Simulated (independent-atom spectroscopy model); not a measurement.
## Ion backscattering of VO₂

Material: VO₂, density 4.57 g/cm³ (nominal value). Calculated for a thin film: kinematic factor at the mean atomic weight, Rutherford cross section in the laboratory frame with L'Ecuyer screening, area = atoms × cross section. Energy loss, isotope splitting and nuclear resonances are left out, resolution is ideal, and atoms about as light as the ion give no peak.

Conditions: 2.3 MeV ⁴He ions, scattering angle 170°.

```tsv
energy (keV)	assignment	relative intensity	kinematic factor	cross section (b/sr)
834	O	21.6	0.3625	0.0560
1683	V	100.0	0.7316	0.518
```
